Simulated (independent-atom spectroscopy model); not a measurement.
Microprobe k-ratios of NiO

Material: NiO, density 6.67 g/cm³ (nominal value). k-ratios are calculated against notional pure-element standards by Monte Carlo with 8000 tracks; absorption is included, secondary fluorescence is not, and H to Be give no line. Absorption of lines under 1 keV comes from tables that are poor there, so their k-ratios are uncertain by tens of per cent; lines near an edge of the matrix are ill-defined too.

Beam 20 keV at normal incidence, take-off angle 40°.

```csv
line,mass share (%),k-ratio,k / mass fraction,escaping fraction,mean depth (nm)
Ni Kα,78.6,0.748,0.95,0.98,320
O Kα,21.4,0.118,0.55,0.26,450
```

Run: 0.87 s of CPU time on 1 thread of Intel(R) Xeon(R) Processor @ 2.60GHz (shared host), peak memory 0.87 GiB. The time includes the standards where they had not yet been cached.
